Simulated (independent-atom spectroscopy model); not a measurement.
## TaNiTe₅: microprobe k-ratios

Material: TaNiTe₅, density 7.481 g/cm³ (from a DFT-relaxed cell). k-ratios are calculated against notional pure-element standards by Monte Carlo with 8000 tracks; absorption is included, secondary fluorescence is not, and H to Be give no line.

Beam 25 keV at normal incidence, take-off angle 52.5°.

```tsv
line	mass share (%)	k-ratio	k / mass fraction	escaping fraction	mean depth (nm)
Ta Lα	20.6	0.192	0.93	0.91	440
Ni Kα	6.7	0.0727	1.09	0.89	470
Te Lα	72.7	0.678	0.93	0.78	530
```

Run: 1.1 s of CPU time on 1 thread of Intel(R) Xeon(R) Processor @ 2.60GHz (shared host), peak memory 0.87 GiB. The time includes the standards where they had not yet been cached.
